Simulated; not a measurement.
## From formation energies to a reaction energy: Ca4Br

Theory: DFT PBE, scalar-relativistic, plane waves, PAW. Settings: cutoff 420 eV, Γ-centred meshes spaced at most about 0.3 Å⁻¹, and about 0.25 Å⁻¹ or finer for metals (2π included), Gaussian smearing. No spin polarisation.

Energies over the elements count from the elements' standard structures at the same level, with no fitted energy shifts. The references include crystalline Br.

Temperature and zero-point effects are left out. A magnetic state wasn't ruled out in cells without spin, among them Ca4Br P6/mmm. The reference form of Br is held partly by dispersion forces, which this level lacks.

A trial structure of Ca4Br (reached from: random cell; relaxed: space group P6/mmm (No. 191), a = 7.790 Å, c = 5.536 Å) has a formation energy of -0.051 eV/atom. At its composition the lowest mixture among the elements and 1 reference phase computed alike (others may be missing) consists of these:

| phase | source | ΔE_f (eV/atom) |
| --- | --- | --- |
| Ca (solid) | element | 0.000 |
| CaBr2 (Pnnm) | COD | -2.049 |

Question: Write the balanced decomposition and find its energy per atom, per formula unit and per mole of formula units.

Answer: Balancing Ca and Br gives 2 Ca4Br → 7 Ca + CaBr2. The left side holds 10 atoms, and the products take 7/10 (Ca) and 3/10 (CaBr2) of them. The mixture therefore lies at 7/10 × (0.000) + 3/10 × (-2.049) = -0.615 eV/atom. The reaction energy is -0.615 − (-0.051) = -0.564 eV/atom. Times 5 atoms that is -2.820 eV per Ca4Br, and times 96.485 it is -272 kJ per mole of Ca4Br. Decomposition is downhill, so the trial structure is unstable against this mixture.
